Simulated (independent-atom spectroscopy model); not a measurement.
X-ray reflectivity of HfO₂ / Al₂O₃

Model calculation of the specular X-ray reflectivity by Parratt recursion with Névot-Croce roughness and Henke factors; no beam divergence or background; θ is the grazing angle of incidence, not 2θ. Photon energy 8047.8 eV; layers from the top.

```tsv
layer	density (g/cm³)	thickness (nm)	roughness of its top (nm)
HfO₂	9.59	4.09	0.61
Al₂O₃	3.95	substrate	0.99
```

(θ (°), log₁₀ R): (0.100, -0.02), (0.150, -0.02), (0.200, -0.04), (0.250, -0.05), (0.300, -0.29), (0.350, -0.56), (0.400, -0.76), (0.450, -0.95), (0.500, -1.13), (0.550, -1.31), (0.600, -1.49), (0.650, -1.68), (0.700, -1.87), (0.750, -2.07), (0.800, -2.28), (0.850, -2.49), (0.900, -2.71), (0.950, -2.93), (1.000, -3.15), (1.050, -3.35), (1.100, -3.51), (1.150, -3.63), (1.200, -3.72), (1.250, -3.79), (1.300, -3.85), (1.350, -3.91), (1.400, -3.98), (1.450, -4.05), (1.500, -4.13), (1.550, -4.23), (1.600, -4.33), (1.650, -4.44), (1.700, -4.55), (1.750, -4.67), (1.800, -4.80), (1.850, -4.92), (1.900, -5.05), (1.950, -5.17), (2.000, -5.29), (2.050, -5.41), (2.100, -5.52), (2.150, -5.64), (2.200, -5.75), (2.250, -5.85), (2.300, -5.96), (2.350, -6.07), (2.400, -6.18), (2.450, -6.29), (2.500, -6.41), (2.550, -6.52), (2.600, -6.64), (2.650, -6.76), (2.700, -6.88), (2.750, -7.00), (2.800, -7.13), (2.850, -7.25), (2.900, -7.37), (2.950, -7.50), (3.000, -7.63), (3.050, -7.76)

The reflectivity stays below one half from 0.35° on. Away from its ends the grid shows no minima deeper than 0.02 in log₁₀ R, and log₁₀ R is -7.8 at 3.05°.
